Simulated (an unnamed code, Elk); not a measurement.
**Do Elk and the unnamed code agree on ThGe (Fm-3m)?**

```yaml
crystal:
  lattice:
    - [0.00000, 3.02300, 3.02300]
    - [3.02300, 0.00000, 3.02300]
    - [3.02300, 3.02300, 0.00000]
  atoms:
    - { symbol: Th, position: [0.50000, 0.50000, 0.50000] }
    - { symbol: Ge, position: [0.00000, 0.00000, 0.00000] }
```

Cell and positions are as listed in the database, not relaxed. Both programs use LDA, scalar-relativistic bands, a 8×8×8 mesh for the density and a 12×12×12 mesh for the levels. Elk 11.2.3 with local patches: APW+lo, RKmax 7.5, extra and conduction local orbitals on the fine mesh. The unnamed code: LAPW with a basis error target of 1 meV/atom.

Problem. How do the interband spectra along x compare, as means of ε₂ over windows of 3 eV (independent particles; Gaussian lines of σ = 0.15 eV in the unnamed code, Lorentzian lines of half width 0.11 eV in Elk)?

Solution. 

| window (eV) | Elk | unnamed code | unnamed code/Elk |
| --- | --- | --- | --- |
| 3 to 6 | 10.87 | 11.22 | 1.03 |
| 6 to 9 | 3.75 | 3.55 | 0.94 |
| 9 to 12 | 1.12 | 1.05 | 0.93 |
| 12 to 15 | 0.60 | 0.56 | 0.94 |
| 15 to 18 | 0.36 | 0.32 | 0.88 |
| 18 to 21 | 1.09 | 1.08 | 0.99 |
| 21 to 24 | 1.47 | 1.54 | 1.05 |

Lorentzian tails move some weight between windows, most of all next to a gap or a strong peak.

Limits of these numbers: no spin-orbit coupling on heavy atoms; these sums move with the mesh, by several per cent and more for small sheets; Fermi surface not resolved by the mesh.

Wall-clock times with 2 atoms in the input: LDA band structure in the unnamed code, 53 s on one thread of Intel Xeon Platinum 8488C (Sapphire Rapids). Time covers all that its run computed. The hosts were shared, and the unnamed code was a development build.
